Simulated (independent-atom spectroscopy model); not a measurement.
Calculated: angle-resolved photoelectron peak ratio of a uniform film on a substrate, with effective attenuation lengths from TPP-2M inelastic mean free paths (nominal band gaps) corrected for elastic scattering by the single-scattering albedo, Dirac-Hartree-Slater cross sections, magic-angle geometry in the dipole approximation. Angles are from the surface normal. Film Al (2.38 g/cm³) on Si (2.33 g/cm³), photon energy 5414.7 eV, peaks Al 1s (film) and Si 1s (substrate).

Attenuation lengths: 7.04 nm for the film peak in the film, 6.60 nm for the substrate peak in the film and 6.42 nm in the substrate.

Q: The model is R = R∞·[1 − exp(−d/(L_f cos θ))]/exp(−d/(L_s cos θ)), with L_f and L_s the lengths of the film and substrate peaks in the film, and R∞ = 0.8860 the ratio of the two bulk signals. How thick is the film?

```
emission angle (°)  film/substrate ratio
                 0                  70.7
                10                  75.7
                20                  94.1
                30                   141
                40                   274
```

A: d = 29 nm. At normal emission 1 − exp(−d/L_f) = 0.984 and exp(−d/L_s) = 0.0123, which gives R ≈ 70.7.
